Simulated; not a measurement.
TlCrS$_{2}$:
```
CELL_PARAMETERS angstrom
      1.72666     0.99689     7.29189
     -1.72666     0.99689     7.29189
      0.00000    -1.99377     7.29189
ATOMIC_POSITIONS crystal
  Tl 0.83404 0.83404 0.83404
  S  0.60883 0.60883 0.60883
  Cr 0.00004 0.00004 0.00004
  S  0.39038 0.39038 0.39038
```
The run is spin-polarised; directions of the spins, atom by atom: 0 0 ↑ 0.

Relaxed with LDA. Special points in fractions of this cell's reciprocal vectors: Γ (0.000, 0.000, 0.000); T (0.500, 0.500, 0.500); H2 (0.821, 0.179, 0.500); H0 (0.500, -0.179, 0.179); L (0.500, 0.000, 0.000); S0 (0.340, -0.340, 0.000); S2 (0.660, 0.000, 0.340); F (0.500, 0.000, 0.500).

Question: List the band energies nearest the Fermi level at these points for LDA (plane waves, PAW).

Answer: In eV from the Fermi level; about four levels below and three above (degenerate sets whole), none deeper than 8.9 eV; points with the same levels are listed once.

```tsv
k	below	above
Γ ↑	-1.54 -1.54 -0.80 -0.80 -0.29	2.26 2.26 4.73
T ↑	-0.85 -0.78 -0.78 -0.08	2.22 2.22 3.43
H2 ↑	-2.69 -1.27 -0.73 -0.54	0.18 0.98 1.57
L ↑	-2.55 -1.35 -0.91 -0.68	0.12 1.72 2.13
S0 ↑	-2.71 -1.27 -0.72 -0.53	0.13 1.02 1.69
F ↑	-1.77 -0.91 -0.74 -0.02	2.06 2.08 3.70
Γ ↓	-3.30 -2.82 -0.75 -0.75	0.64 0.64 1.57
T ↓	-3.34 -3.34 -0.72 -0.72 -0.07	0.65 0.65 1.23
H2 ↓	-4.09 -3.46 -2.95 -2.41	0.23 1.04 1.26
L ↓	-3.67 -3.14 -2.63 -2.41	0.15 0.51 1.57
S0 ↓	-4.11 -3.51 -2.91 -2.42	0.27 1.01 1.24
F ↓	-3.05 -2.54 -1.90 -0.49	0.80 1.59 1.72
```

Space group R3m. The workflow started from an entry of the Crystallography Open Database (COD). Whether it is the stable phase at ambient conditions was not checked. The LDA relaxation kept the symmetry of its start; whether a distortion lowers the energy is not shown. The final state is ferromagnetic, the only order run, not a proven ground state. The cell computed holds one magnetic atom, so no antiferromagnetic order was within reach. No Hubbard U is applied. Tl ions between the CrS$_{2}$ layers hold them together; no dispersion correction is applied. The compound may be a true metal, but semilocal functionals without U, or a wrong spin order, can also close a gap. Scalar-relativistic: spin–orbit coupling is off unless named, which matters more the heavier the elements.

Potentials: the later of the program's two PAW sets.
